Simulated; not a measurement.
The relaxed structure here is a generated cell of Cd: the first start was made by placing the elements on the sites of a structure type, and the end was not matched to a known phase here, so it may be hypothetical. Known forms of Cd include space group No. 194.

A relaxed structure of Cd. These are PBE (plane waves to 420 eV, PAW, scalar-relativistic) values and carry that method's errors.

```
CELL_PARAMETERS angstrom
     -2.92953     2.92953     1.50390
      2.92953    -2.92953     1.50390
      2.92953     2.92953    -1.50390
ATOMIC_POSITIONS crystal
  Cd 0.75000 0.25000 0.50000
  Cd 0.00000 0.00000 0.00000
```

Problem. Find the space group and the Wyckoff positions (tolerance 0.01 Å).

Solution. Space group I4₁/amd, origin choice 1 (No. 141); a = b = 5.8591 Å, c = 3.0078 Å, α = β = γ = 90.00°

```tsv
atom	site	symmetry	x	y	z
Cd	4a	-4m2	0.0000	0.0000	0.0000
```

This is the AFLOW prototype A_tI4_141_a (A5, as in Sn).

Problem. Give the shortest distances between elements (the closest pairs, up to four, under 3.6 Å).

Solution. Cd–Cd 3.01 Å.

| Property | Result |
|---|---|
| Volume per atom | 25.81 Å³ |
| Band gap | zero (metallic) |
| Density of states at the Fermi level | about 0.44 states/eV/atom (0.05 eV Fermi–Dirac broadening, 17×17×17 k-mesh) |

No spin polarisation in the result.

The run could not lose the symmetry of its start, so the end can be a saddle point.

All atoms sit on sites fixed by symmetry, so only the cell could relax.
